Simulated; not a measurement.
VS:
Space group P6₃/mmc (No. 194); a = 3.118 Å, b = 3.118 Å, c = 6.062 Å, α = 90.00°, β = 90.00°, γ = 120.00°

| atom | site | symmetry | x | y | z |
|---|---|---|---|---|---|
| V | 2a | -3m. | 0.0000 | 0.0000 | 0.0000 |
| S | 2d | -6m2 | 0.6667 | 0.3333 | 0.2500 |

Relaxed with plane-wave PAW PBEsol. Indices refer to the conventional cell of P6_3/mmc, a = 3.118 Å, b = 3.118 Å, c = 6.062 Å, α = 90.00°, β = 90.00°, γ = 120.00°.

### Question
Simulate the powder diffraction pattern (Cu Kα, λ = 1.54184 Å; lines above 1 %) up to 2θ = 90°.

### Answer
Simulated powder pattern, Cu Kα, λ = 1.54184 Å (kinematic, ideal powder, no thermal factors, no anomalous dispersion; the 30 strongest lines at most, above 1 %, up to 2θ = 90°):

```csv
2θ (°),d (Å),I/Imax (%),hkl
29.47,3.031,3.6,(0002)
33.18,2.700,32,(1 0 -1 0)
36.43,2.467,35,(1 0 -1 1)
44.96,2.016,100,(1 0 -1 2)
56.92,1.618,8.3,(1 0 -1 3)
59.27,1.559,31,(1 1 -2 0)
61.16,1.515,9.4,(0004)
67.57,1.386,1.7,(1 1 -2 2)
69.64,1.350,3.0,(2 0 -2 0)
71.37,1.322,5.4,(1 0 -1 4)
71.60,1.318,4.1,(2 0 -2 1)
77.38,1.233,17,(2 0 -2 2)
86.75,1.123,2.6,(2 0 -2 3)
88.38,1.106,2.5,(1 0 -1 5)
```

The workflow started from a Materials Project entry (that database holds measured and hypothetical structures alike); the Crystallography Open Database files this formula in space group No. 194, but the cells were not matched. Whether it is the stable phase at ambient conditions was not checked. Symmetry was held in the PBEsol relaxation; its stability against distortions is not shown here. No spin polarisation was allowed.

Potentials: the later of the program's two PAW sets.
